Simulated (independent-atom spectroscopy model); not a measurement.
## BN: neutron scattering length density

Material: BN, density 2.1 g/cm³ (nominal value). Computed from tabulated neutron scattering lengths and cross sections; absorption goes as the wavelength, and magnetic scattering is left out.

Wavelength 2.5 Å.

| Item | Value |
| --- | --- |
| Scattering length density | 7.47 × 10⁻⁶ Å⁻² |
| Absorption coefficient | 54.5 cm⁻¹ |
| Incoherent coefficient | 0.112 cm⁻¹ |
| N × coherent cross section (no crystal structure) | 0.741 cm⁻¹ |
| 1/e length, absorption and incoherent | 0.183 mm |
| X-ray scattering length density at Cu Kα (rₑNΣf₁, Henke) | 17.3 × 10⁻⁶ Å⁻² |
